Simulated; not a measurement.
WGe₂N₄:
```xyz
7
Lattice="3.0224 0.0000 0.0000 -1.5112 2.6175 0.0000 0.0000 0.0000 41.0000" Properties=species:S:1:pos:R:3 pbc="T T F"
N      0.0000     1.7450    16.7913
Ge     1.5112     0.8725    17.4058
N      1.5112     0.8725    19.2829
W      0.0000     0.0000    20.5000
N      1.5112     0.8725    21.7171
Ge     1.5112     0.8725    23.5942
N      0.0000     1.7450    24.2087
```
Free-standing layer in the xy plane with vacuum along z and no interaction between images.

Relaxed with PBE. Special points in fractions of this cell's reciprocal vectors: Γ (0.000, 0.000, 0.000); M (0.500, 0.000, 0.000); K (0.333, 0.333, 0.000).

Task: List the band energies nearest the valence-band maximum at these points for the unnamed program at the PBE level (PAW).

Result: In eV from the valence-band maximum; about four levels below and three above (degenerate sets whole), none deeper than 8.9 eV; points with the same levels are listed once.

```csv
k,below,above
Γ,-2.87 -2.87 -2.17 -0.06,1.79 1.82 2.91 2.91
M,-3.09 -2.60 -2.23 -1.21,2.23 2.67 3.09
K,-3.24 -2.78 -2.61 -0.60,1.25 3.56 4.40
```

Space group P-6m2 (MA2Z4 (prismatic core, outer Z over the empty site)-type). The layer was typed in or built on a layer type; whether it exists free-standing was not checked. The PBE relaxation kept the symmetry of its start; whether a distortion lowers the energy is not shown. No spin polarisation was allowed. Spin–orbit coupling is left out wherever it is not named.

Potentials: the later of the program's two PAW sets.
